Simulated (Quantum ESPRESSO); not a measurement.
**Electric field gradients in Mg$_{4}$Te$_{3}$Se**

```
CELL_PARAMETERS angstrom
      4.48738     0.00000     0.00000
      0.00000     4.48738     0.00000
      0.00000     0.00000    12.63803
ATOMIC_POSITIONS crystal
  Mg 0.50000 0.00000 0.60787
  Mg 0.00000 0.50000 0.39213
  Mg 0.50000 0.00000 0.13068
  Mg 0.00000 0.50000 0.86932
  Te 0.50000 0.50000 0.26162
  Te 0.50000 0.50000 0.73838
  Te 0.00000 0.00000 0.00000
  Se 0.00000 0.00000 0.50000
```
The cell comes from the Materials Project (a computed structure). It is Mg4Te3Se in P-4m2; whether this form has been observed was not checked. Stability against distortions was not tested.

Computed: field gradients by a PBE PAW density (pw.x of a modified build of Quantum ESPRESSO, JTH datasets) with the all-electron reconstruction of Petrilli and co-workers, 20 Ha, k-mesh 5×5×2 through Γ.

```json
[
 {"site": "Mg1 (atoms 1, 2)", "site symmetry": "2mm", "Vzz (10²¹ V/m²)": "-0.39", "η_Q": "0.79", "∣C_Q∣ (MHz)": "1.89 (²⁵Mg)"},
 {"site": "Mg2 (atoms 3, 4)", "site symmetry": "2mm", "Vzz (10²¹ V/m²)": "-0.21", "η_Q": "0.07", "∣C_Q∣ (MHz)": "1.01 (²⁵Mg)"},
 {"site": "Te1 (atoms 5, 6)", "site symmetry": "2mm", "Vzz (10²¹ V/m²)": "3.90", "η_Q": "0.21", "∣C_Q∣ (MHz)": "–"},
 {"site": "Te2 (atom 7)", "site symmetry": "-4m2", "Vzz (10²¹ V/m²)": "2.04", "η_Q": "0.00", "∣C_Q∣ (MHz)": "–"},
 {"site": "Se (atom 8)", "site symmetry": "-4m2", "Vzz (10²¹ V/m²)": "-5.71", "η_Q": "0.00", "∣C_Q∣ (MHz)": "–"}
]
```

Quadrupole moments taken as inputs (sizes, barn, from the tables of PySCF and pymatgen): ²⁵Mg 0.199.

Principal values are ordered |Vxx| ≤ |Vyy| ≤ |Vzz|, η = (Vxx − Vyy)/Vzz, and C_Q = eQVzz/h is given by its size. Cores are frozen. Mg, Te, Se had no test against all-electron runs. Spin–orbit coupling is left out, a limit on Te.
